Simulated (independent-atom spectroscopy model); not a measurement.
Calculated for a thin film: kinematic factor at the mean atomic weight, Rutherford cross section in the laboratory frame with L'Ecuyer screening, area = atoms × cross section. Energy loss, isotope splitting and nuclear resonances are left out, resolution is ideal, and atoms about as light as the ion give no peak. Conditions: 2.3 MeV ⁴He ions, scattering angle 170°.

Question: Which composition gives this spectrum?

```
energy (keV)  relative intensity
        1271                 9.3
        1985                36.0
        2079               100.0
```

In this model the signal per atom, relative to the largest, is 0.0399 for the peak at 1271, 0.541 for the peak at 1985, 1.00 for the peak at 2079.

A. Gd₂Al₅Ag₃
B. Gd₃Al₇Ag₂
C. Gd₂Al₇Ag₃
D. Gd₂Al₇Ag

Answer: B. Assignments: 1271 Al, 1985 Ag, 2079 Gd. Intensity over signal per atom gives Al 9.3/0.0399 ≈ 230, Ag 36.0/0.541 ≈ 67, Gd 100.0/1.00 ≈ 100, in the ratio 7 : 2 : 3.
